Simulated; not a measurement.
LiCl (rock salt, space group No. 225) under volume change, r²SCAN (plane waves, PAW), scaled uniformly.

```
V (Å³/atom)  E − E(relaxed) (meV/atom)  P (GPa)  gap on the k-mesh (eV)
-----------  -------------------------  -------  ----------------------
15.199                               ?        ?                    7.69
15.701                             7.3     2.47                    7.65
16.202                             1.7     1.13                    7.49
16.703                             0.0     0.00                    7.29
17.204                             1.5    -0.96                    7.11
17.705                               ?        ?                       ?
18.206                            12.6    -2.48                    6.78
```

**Question.** What belongs in the gaps?

**Answer.** 
- 17.705, E − E(relaxed) (meV/atom): 5.9
- 17.705, P (GPa): -1.78
- 17.705, gap on the k-mesh (eV): 6.94
- 15.199, E − E(relaxed) (meV/atom): 17.4
- 15.199, P (GPa): 4.03

**Question.** What does a third-order Birch–Murnaghan fit give for V₀, B₀ and B′?

**Answer.** V₀ = 16.70 Å³/atom, B₀ = 34.8 GPa, B′ = 4.4.

The gap is the smallest one found on a 9×9×9 k-mesh, which can miss the exact band edges. It grows under compression but levels off at the smallest volumes, which suggests that another band edge takes over there.

Space group Fm-3m (rock salt). Symmetry was held in the r²SCAN relaxation; phonons on a q-mesh show no instability.

Potentials: the later of the program's two PAW sets.
